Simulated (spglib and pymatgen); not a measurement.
**TaSe$_{2}$: one structure**

The cell below is in an arbitrary setting: basis, origin, orientation and order of atoms are not standard.

```cif
data_Se8Ta4
_chemical_formula_sum 'Se8 Ta4'
_space_group_name_H-M_alt 'P 1'
_space_group_IT_number 1
_cell_length_a 3.48777
_cell_length_b 26.57914
_cell_length_c 26.57914
_cell_angle_alpha 7.524
_cell_angle_beta 86.238
_cell_angle_gamma 82.460
loop_
_space_group_symop_operation_xyz
  'x, y, z'
loop_
_atom_site_label
_atom_site_type_symbol
_atom_site_fract_x
_atom_site_fract_y
_atom_site_fract_z
_atom_site_occupancy
Se1 Se 0.87063 0.25252 0.18718 1
Se2 Se 0.78810 0.66837 0.52051 1
Se3 Se 0.24639 0.87676 0.18718 1
Se4 Se 0.41305 0.04342 0.52051 1
Se5 Se 0.62144 0.50171 0.18718 1
Se6 Se 0.66224 0.79423 0.52051 1
Se7 Se 0.03729 0.41918 0.52051 1
Se8 Se 0.49558 0.62757 0.18718 1
Ta1 Ta 0.89184 0.89797 0.85385 1
Ta2 Ta 0.64184 0.14797 0.85385 1
Ta3 Ta 0.14184 0.64797 0.85385 1
Ta4 Ta 0.39184 0.39797 0.85385 1
```

### Question
Determine the space group and list the independent atoms.

### Answer
Hexagonal, point group 6/mmm, Pearson symbol hP12; the primitive cell holds 12 atoms. Sites, in one of the equivalent choices of origin:

Space group P6₃/mmc (No. 194); a = b = 3.488 Å, c = 26.349 Å, α = β = 90.00°, γ = 120.00°

| atom | site | symmetry | x | y | z |
|---|---|---|---|---|---|
| Ta | 2a | -3m. | 0.0000 | 0.0000 | 0.0000 |
| Ta | 2b | -6m2 | 0.0000 | 0.0000 | 0.2500 |
| Se | 4f | 3m. | 0.3333 | 0.6667 | 0.0621 |
| Se | 4f | 3m. | 0.6667 | 0.3333 | 0.1871 |

Coordinates from mp-501 of the Materials Project (computed, not measured). Analysis: spglib and pymatgen, 0.01 Å.
